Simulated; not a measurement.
A starting guess for Si2Ni:

```
CELL_PARAMETERS angstrom
      4.28252     0.00000     0.00000
     -2.14126     3.70877     0.00000
      0.00000     0.00000     4.63695
ATOMIC_POSITIONS crystal
  Ni 0.00000 0.00000 0.00000
  Si 0.33333 0.66667 0.50000
  Si 0.66667 0.33333 0.50000
```
Starting moments (μB, in the order of the atoms Ni Si Si): 2.0 0.0 0.0.

### Question
What pressure does the unnamed program at the PBE+D3(BJ) level (PAW) find here?

### Answer
-17.7 GPa.

### Question
Cell and atoms are relaxed under the start's symmetry. What changes?

### Answer
The volume shrinks by 13.7 % and the energy changes by -264 meV/atom; space group P6/mmm. Structure at the end of this first relaxation, on a coarse k-mesh:
```
CELL_PARAMETERS angstrom
      3.99185     0.00000     0.00000
     -1.99593     3.45705     0.00000
      0.00000     0.00000     4.60713
ATOMIC_POSITIONS crystal
  Ni 0.00000 0.00000 0.00000
  Si 0.33333 0.66667 0.50000
  Si 0.66667 0.33333 0.50000
```

The cell is a constructed one: a structure type filled with these elements; neither database checked (COD, Materials Project) lists it. It is not the phase usual at ambient conditions (space group No. 225). The cell was relaxed with PBE+D3(BJ) under the symmetry of its start; its stability against distortions is not shown here. The workflow began spin-polarised and lost its moments.

Potentials: the earlier of the program's two PAW sets.
